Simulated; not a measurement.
# Ta5Ti3 and its competing phases

Theory: DFT PBE, scalar-relativistic, plane waves, PAW. All cells share a 420 eV cutoff and Γ-centred k meshes spaced about 0.3 Å⁻¹ or finer (0.25 for metals, 2π included). No spin polarisation.

Energies over the elements count from the elements' standard structures at the same level, with no fitted energy shifts.

Temperature and zero-point effects are left out. Spin–orbit coupling, which can matter for Ta, is left out.

The competitors are the elements and 2 reference phases of this chemical system (from databases or known types: TaTi, TaTi3), relaxed at the same level; other known phases may be missing.

The candidate was reached from: a relaxed cell, shaken at random and relaxed again.

```
Ti Ta
1.0
    18.28246    0.00000    0.00000
     0.00000    1.65467    2.37139
     0.00000   -1.65467    2.37139
Ti Ta
3 5
Direct
  0.50000 0.03646 0.03646
  0.37848 0.43103 0.43103
  0.62152 0.43103 0.43103
  0.25592 0.02007 0.02007
  0.74408 0.02007 0.02007
  0.87206 0.51965 0.51965
  0.00000 0.02298 0.02298
  0.12794 0.51965 0.51965
```

Question: Into what would it decompose?

Answer: Its formation energy is 0.028 eV/atom. The lowest competing mixture at this composition is this:

| phase | space group | source | share of atoms | ΔE_f (eV/atom) |
| --- | --- | --- | --- | --- |
| Ta | - | element | 0.6250 | -0.0011 |
| Ti | - | element | 0.3750 | -0.0055 |

The lowest database cells of Ta (-0.0011) and Ti (-0.0055) lie slightly below the reference, hence the non-zero entries.

The mixture lies at -0.003 eV/atom, and the candidate lies 31 meV/atom above it. The candidate matches no cell in the subsets of the Crystallography Open Database and the Materials Project at hand. Such a margin is small enough for a metastable phase. Phonons aren't part of this comparison.
